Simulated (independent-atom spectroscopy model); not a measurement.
## X-ray reflectivity of ZrO₂ / LiNbO₃ / MgO

Simulated: specular X-ray reflectivity by Parratt recursion with Névot-Croce roughness and Henke factors; no beam divergence or background; θ is the grazing angle of incidence, not 2θ. Photon energy 17479.3 eV; layers from the top.

```csv
layer,density (g/cm³),thickness (nm),roughness of its top (nm)
ZrO₂,4.83,8.54,0.46
LiNbO₃,4.6,11.3,0.72
MgO,3.58,substrate,0.92
```

(θ (°), log₁₀ R): (0.070, -0.01), (0.090, -0.01), (0.110, -0.01), (0.130, -0.11), (0.150, -0.66), (0.170, -1.37), (0.190, -1.46), (0.210, -1.65), (0.230, -2.01), (0.250, -2.28), (0.270, -2.32), (0.290, -2.39), (0.310, -2.60), (0.330, -2.84), (0.350, -2.92), (0.370, -2.93), (0.390, -3.02), (0.410, -3.21), (0.430, -3.38), (0.450, -3.44), (0.470, -3.46), (0.490, -3.56), (0.510, -3.71), (0.530, -3.83), (0.550, -3.88), (0.570, -3.91), (0.590, -3.99), (0.610, -4.11), (0.630, -4.22), (0.650, -4.27), (0.670, -4.32), (0.690, -4.40), (0.710, -4.50), (0.730, -4.60), (0.750, -4.65), (0.770, -4.70), (0.790, -4.77), (0.810, -4.86), (0.830, -4.94), (0.850, -5.00), (0.870, -5.06), (0.890, -5.13), (0.910, -5.22), (0.930, -5.30), (0.950, -5.36), (0.970, -5.42), (0.990, -5.49), (1.010, -5.57), (1.030, -5.64), (1.050, -5.71)

The reflectivity stays below one half from 0.15° on. Away from its ends the grid shows no minima deeper than 0.02 in log₁₀ R, and log₁₀ R is -5.7 at 1.05°.
